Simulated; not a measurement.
# Dy2TeO2: a bulk modulus from differences

The cell was found from a structure generator's guess, not taken from experiment.

Computed with DFT PBE, scalar-relativistic, plane waves, PAW, and for the lanthanide a 4f-in-core norm-conserving potential. Cutoff 630 eV, Γ-centred 12×12×4 mesh (5-atom cell), Gaussian smearing of 0.02 eV, no spin polarisation.

```xyz
5
Lattice="3.9052 0.0000 0.0000 -1.9526 3.3820 0.0000 0.0000 0.0000 7.2163" Properties=species:S:1:pos:R:3 pbc="T T T"
Dy    0.0000    2.2546    2.2073
Dy    1.9526    1.1273    5.0089
Te    0.0000    0.0000    0.0000
O     0.0000    2.2546    4.4666
O     1.9526    1.1273    2.7497
```

The cell was set to several volumes, with shape and atoms relaxed at each where symmetry leaves them free. Pressure is positive in compression, and energies count from the lowest row.

| row | V (Å³/atom) | P (GPa) | ΔE (meV/atom) | gap on mesh (eV) |
| --- | --- | --- | --- | --- |
| 1 | 16.774 | 16.81 | 106.6 | 0.57 |
| 2 | 17.346 | ? | ? | ? |
| 3 | 17.918 | 7.00 | 23.5 | 0.65 |
| 4 | 18.489 | 3.20 | 5.5 | 0.68 |
| 5 | 19.061 | 0.00 | 0.0 | 0.65 |
| 6 | 19.633 | -2.70 | 5.0 | 0.62 |
| 7 | 20.205 | -4.96 | 18.8 | 0.58 |
| 8 | 20.967 | -7.39 | 48.4 | 0.53 |

Question: Find B = −V·ΔP/ΔV from rows 4 and 6 and from rows 1 and 3, and from the two its slope B′ and its value B0 at zero pressure.

Answer: Rows 4 and 6 give −(18.489 + 19.633)/2 × (-2.70 − (3.20))/(19.633 − 18.489) = 98.3 GPa at a mean pressure of 0.25 GPa. Rows 1 and 3 give −(16.774 + 17.918)/2 × (7.00 − (16.81))/(17.918 − 16.774) = 148.7 GPa at a mean pressure of 11.90 GPa. So B′ = (148.7 − 98.3)/(11.90 − (0.25)) = 4.33 and B0 = 98.3 − 4.33 × (0.25) = 97.2 GPa. A third-order Birch–Murnaghan fit to all the energies gives B0 = 97.6 GPa and B′ = 4.7.

Question: Estimate the pressure and energy of row 2.

Answer: From row 5, V0 = 19.061 × (1 + (0.00)/97.2) = 19.061 Å³/atom. Murnaghan's form P = (B0/B′)·[(V0/V)^B′ − 1] gives (97.2/4.33) × [(19.061/17.346)^4.33 − 1] = 11.32 GPa; the computed pressure is 11.50 GPa, so the estimate is off by -0.18 GPa. The work of compression from row 3, with the mean of the two pressures, gives ΔE = 23.5 + (11.32 + 7.00)/2 × (17.918 − 17.346)/160.2 × 1000 = 56.2 meV/atom (1 eV/Å³ = 160.2 GPa); the computed value is 56.3 meV/atom.

Question: Fit the gap against pressure through the other rows and estimate it at the computed pressure of row 2.

Answer: Over the 7 rows the mean pressure is 1.7086 GPa and the mean gap is 0.611 eV. The sums of products of deviations are S_xx = 407.9 and S_xy = 0.5275, so the slope is 0.5275/407.9 = 0.001293 (r = 0.20, rms misfit 0.05 eV). At 11.50 GPa the line gives 0.611 + (0.001293) × (11.50 − 1.7086) = 0.62 eV. The computed value is 0.62 eV, so the line is off by 0.00 eV, less than the largest miss among the fitted rows (0.07 eV). The rows follow a line poorly: the gap bends, or the lowest transition changes along the series.

Spin–orbit coupling, which can matter for Te, is left out. Kohn–Sham gaps at this level usually fall short of measured ones. The missing spin–orbit coupling can work the other way here. All volumes keep the k mesh of the relaxed cell. A later test with randomly moved atoms came back to the same energy, though modes that don't fit the test's cell weren't probed.

The lanthanide is trivalent by construction, without f bands, f moments or other valences.

Wall times with 5 atoms in the input, where recorded: PBE cell relaxation (2 runs), 10 to 60 s each; PBE fixed-volume relaxation (7 runs), 66 to 94 s each. They ran on one thread of Intel Xeon 6975P-C (Granite Rapids). Launch command: `dft run input.yaml --threads 1 --pin off --max-ram 2816MiB --backend cpu --events-out ev --progress --plain --runs-dir out`. The times give a sense of scale, and aren't a controlled comparison. The hosts were shared, and the program was a development build.
